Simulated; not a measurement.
**PaOs3 in the BiF3-type structure**

Level of theory: DFT, PBEsol, scalar-relativistic, collinear spin; plane waves to 420 eV with PAW datasets, 8×8×8 k-mesh, Gaussian smearing of 0.05 eV; PAW files: the program's generated set soft_2.

```yaml
crystal:
  lattice:
    - [0.00000, 3.22443, 3.22443]
    - [3.22443, 0.00000, 3.22443]
    - [3.22443, 3.22443, 0.00000]
  atoms:
    - { symbol: Pa, position: [0.00000, 0.00000, 0.00000] }
    - { symbol: Os, position: [0.50000, 0.50000, 0.50000] }
    - { symbol: Os, position: [0.25000, 0.25000, 0.25000] }
    - { symbol: Os, position: [0.75000, 0.75000, 0.75000] }
```

The cell came from substitution into a structure type; no database entry of this phase was matched, which doesn't show that none exists.

Magnetic state: non-magnetic, site spin moments none.

The cell is relaxed to zero pressure at this level.

Path: Γ–X–U | K–Γ–L–W–X, with Γ = (0.000, 0.000, 0.000), X = (0.500, 0.000, 0.500), U = (0.625, 0.250, 0.625), K = (0.375, 0.375, 0.750), L = (0.500, 0.500, 0.500), W = (0.500, 0.250, 0.750) in reciprocal vectors of the calculation's cell.

Task: Is it a metal or an insulator, and if it has a gap, where are the band edges on this path?

Result: A metal: bands cross the Fermi level.

Bands as a text map, energy in eV from the Fermi level (dashes), each leg drawn with the same width, + spin up, o spin down, # both:
```
  3.71 |    #       #    #   #   #  #               #   
  3.43 |  #  # ##### ####            # ###########   ###
  3.14 |   #  #   ### ###   #         #  ######## ## #  
  2.86 |    ### ### ##   ####     #  # ################ 
  2.57 |     ###############       ## ##################
  2.29 |    #  ##### ######          ####    #   #######
  2.00 |  ## ##     #########      ###   ##########     
  1.71 |#####           #####################           
  1.43 |     #     #####  ###     ## #    ###           
  1.14 |##### ########## ## ######  #        ###########
  0.86 |   # #####   ####  #      ##              ## ###
  0.57 |#######   ###    #  ########       ####### ##   
  0.29 | #### #####  ###  ####   # ########       ######
  0.00 |###--#----#-----##########--#-----##########----
 -0.29 |   # ##### ##########     #########  ## ##### ##
 -0.57 |  #   ########## ##              ####       ####
 -0.86 |   #        #   #  #                        #   
 -1.14 |  #          ###  # #     ##               #    
 -1.43 |                ######   #  #             #     
 -1.71 | #  ######       #    # # #        ##         ##
 -2.00 |#####     #######    ##### #      ######### ##  
 -2.29 |     #     ######   #       ##   ##  #  #  ##   
 -2.57 |#### #########   # ########  #   #  #######  ###
 -2.86 |    # ##      ### ## #    ##  ### ### ###  #####
 -3.14 |  #     #####    ####       ##  ######   #####  
 -3.43 |      #      #####         #  ##### #    ###    
 -3.71 |## # # ####   ####   #####       ########   ####
 -4.00 | ####     ####     ###   ########   ########    
        Γ      X      UK       Γ       L       W       X
```

The calculation's cell holds 61 valence electrons, an odd number. Without magnetic order each band takes two, so one stays part-filled and the crystal must be a metal. (Only strong correlation, outside this picture, could make a Mott insulator of it.)

Spin–orbit coupling, which matters for such heavy elements, is left out. The starting moments died out; a magnetic state reached from other starts isn't excluded.

The run behind this (4 atoms in its input, 2 SCF iterations) needed 19 s on 4 threads (processor not recorded). The program was a development build.
